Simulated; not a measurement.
Ti2Cu (MoSi2 or CaC2 type, space group No. 139), plane-wave PAW PBEsol, all energies at zero smearing, with the estimated change up to a 700 eV cutoff added, with one set of potentials and settings (totals compare only within such a set). Cell of 3 atoms (2 Ti, 1 Cu): -11536.948 eV.

| element | reference phase | E (eV/atom) |
|---|---|---|
| Ti | P6/mmm, 3 atoms in the cell | -2473.9117 |
| Cu | Fm-3m, 1 atoms in the cell | -6588.7768 |

Formation energy per atom, worked out: (-11536.948 − 2×(-2473.9117) − 1×(-6588.7768))/3 = -0.116 eV/atom (-11 kJ per mol of atoms), at 0 K, without zero-point energy or fitted corrections.

Space group I4/mmm (MoSi2 or CaC2 type). The workflow started from a Materials Project entry (that database holds measured and hypothetical structures alike); the Crystallography Open Database copy checked does not list it. Its standing as an ambient phase is unchecked. The cell was relaxed with PBEsol under the symmetry of its start; its stability against distortions is not shown here. The run is not spin-polarised. The references are the lowest solids computed at this level, not always the standard phases.

Potentials: the later of the program's two PAW sets.
